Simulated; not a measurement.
Starting cell, HgS (cinnabar type, space group P3_221):

```yaml
crystal:
  lattice:
    - [4.46674, 0.00000, 0.00000]
    - [-2.23337, 3.86831, 0.00000]
    - [0.00000, 0.00000, 9.75908]
  atoms:
    - { symbol: Hg, position: [0.76948, 0.00000, 0.66667] }
    - { symbol: Hg, position: [0.00000, 0.76948, 0.33333] }
    - { symbol: Hg, position: [0.23052, 0.23052, 0.00000] }
    - { symbol: S, position: [0.44666, 0.00000, 0.16667] }
    - { symbol: S, position: [0.00000, 0.44666, 0.83333] }
    - { symbol: S, position: [0.55334, 0.55334, 0.50000] }
```

In each cell atom 4 (S, nearest neighbour Hg at 2.373 Å; its periodic images, 4.5 Å or more away, move with it) moves by s·(-0.624, -0.376, 0.685) (towards the nearest neighbour), the rest being held.

These are PBE (plane waves to 420 eV, PAW, scalar-relativistic) values and carry that method's errors. k mesh 7×7×3 (Γ-centred), Fermi-Dirac smearing 0.05 eV. E stands for the smeared free energy. HgS was relaxed with its symmetry unable to fall. Spin-orbit coupling is left out, though Hg is heavy. The PAW data are the program's earlier set. The relaxed volume of HgS is well above the measured one; the method has no dispersion term. ΔE is measured from the undisplaced structure.

```csv
s (Å),ΔE (meV/cell)
-0.240,220
-0.192,150
-0.144,90
-0.096,42
-0.048,11
0.000,0
0.048,13
0.096,55
0.144,133
0.192,253
0.240,withheld
```

Problem. Fit a polynomial form (powers 2, 3, 4) to the given rows and predict ΔE at s = 0.240.

Solution. Least squares on the 10 given rows: ΔE = (5263)·s² + (7286)·s³ + (5358)·s⁴, in meV/cell with s in Å; root-mean-square residual 0.3 meV/cell. At 0.240 the fit gives 422 meV/cell; the calculation gives 426 meV/cell, so the extrapolation is off by -4 (-0.9 %). The quadratic term alone would give 303 meV/cell.

(A displaced cell: forces are minus the slopes of the energy, force constants its curvatures, and phonons follow from these.)
